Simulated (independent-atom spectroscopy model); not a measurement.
SmTl: ion backscattering

Material: SmTl, density 10.485 g/cm³ (from a cell in the Crystallography Open Database). Simulated ion backscattering from a thin film (Rutherford cross sections with L'Ecuyer screening, mean atomic weights, no energy loss or resonances); ideal resolution, and atoms about as light as the ion give no peak.

Conditions: 0.1 MeV ¹H ions, scattering angle 150°.

```tsv
energy (keV)	assignment	relative intensity	kinematic factor	cross section (b/sr)
97.5	Sm	62.2	0.9753	503
98.2	Tl	100.0	0.9818	808
```

Q: How do the shares of the listed intensity compare with the atomic fractions?

A: Tl: 61.6 % of the intensity, 50.0 % of the atoms; Sm: 38.4 % of the intensity, 50.0 % of the atoms. The Rutherford cross section grows roughly as Z².
